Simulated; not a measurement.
# BePH₄NO₄: ¹⁴N nuclear quadrupole resonance

Cell: a computed structure from the Materials Project (it need not be an observed phase), taken as it stands.

Space group Pna2_1 (No. 33); a = 8.7099, b = 8.5871, c = 4.9265 Å.

| site | Wyckoff | site symmetry | x | y | z |
| --- | --- | --- | --- | --- | --- |
| Be | 4a | 1 | 0.6735 | 0.5939 | 0.6627 |
| H5 | 4a | 1 | 0.0123 | 0.7218 | 0.3451 |
| H9 | 4a | 1 | 0.5074 | 0.7094 | 0.0294 |
| H11 | 4a | 1 | 0.9020 | 0.6348 | 0.1023 |
| H15 | 4a | 1 | 0.0998 | 0.6256 | 0.0890 |
| P | 4a | 1 | 0.3153 | 0.5849 | 0.6622 |
| N | 4a | 1 | 0.0045 | 0.6913 | 0.1447 |
| O29 | 4a | 1 | 0.2328 | 0.9545 | 0.9652 |
| O30 | 4a | 1 | 0.7359 | 0.4631 | 0.4494 |
| O31 | 4a | 1 | 0.7367 | 0.7642 | 0.5825 |
| O35 | 4a | 1 | 0.4886 | 0.6076 | 0.6558 |

One atom of each set is listed.

Method: Kohn–Sham DFT, PBE, plane waves and PAW, scalar-relativistic, 420 eV cutoff, Γ-centred 3×3×5 k-points, Fermi–Dirac smearing 0.02 eV.

¹⁴N: I = 1, Q = 20.44 mb (year-2017 value). Static lattice, zero field.

(1) The simulated lines lie at 0.155, 0.156, 0.311 MHz. What are |C_Q|, η and |V_zz| at N?

Results:

(1) For I = 1 the lines are ν± = (3/4)|C_Q|(1 ± η/3) and ν₀ = |C_Q|η/2. Here |C_Q| = 0.312 MHz, η = 1.00 and |V_zz| = 0.63 × 10²¹ V/m². The calculation gives V_zz negative; the lines don't show the sign. The site has 4 H at 1.02–1.04 Å; also 1 Be at 3.35 Å.

At this cell the PBE pressure is 6 GPa, so with PBE the cell would grow if it were relaxed. The entry's cell may itself be off. The largest force is 0.7 eV/Å, so the atoms aren't at the calculated equilibrium and relaxing them would move these values.

The run took 48 s of wall time (48 s of CPU time) and 0.89 GiB at its peak, on 1 thread of Intel Xeon 6975P-C (Granite Rapids) (x86_64; 4 cores open to the job, memory cap 2.5 GiB, no GPU), a shared host with a load of 0.5 a core.
